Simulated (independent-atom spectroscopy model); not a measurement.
Ion backscattering of CsCrS₂O₈

Material: CsCrS₂O₈, density 3.1 g/cm³ (from a DFT-relaxed cell). Calculated for a thin film: kinematic factor at the mean atomic weight, Rutherford cross section in the laboratory frame with L'Ecuyer screening, area = atoms × cross section. Energy loss, isotope splitting and nuclear resonances are left out, resolution is ideal, and atoms about as light as the ion give no peak.

Conditions: 2 MeV ⁴He ions, scattering angle 160°.

```
energy (keV)  assignment  relative intensity  kinematic factor  cross section (b/sr)
         742           O                15.2            0.3708                0.0780
        1229           S                16.6            0.6145                 0.342
        1483          Cr                19.0            0.7414                 0.782
        1779          Cs               100.0            0.8897                  4.12
```

Question: How do the shares of the listed intensity compare with the atomic fractions?

Answer: Cs: 66.3 % of the intensity, 8.3 % of the atoms; Cr: 12.6 % of the intensity, 8.3 % of the atoms; S: 11.0 % of the intensity, 16.7 % of the atoms; O: 10.1 % of the intensity, 66.7 % of the atoms. The Rutherford cross section grows roughly as Z².
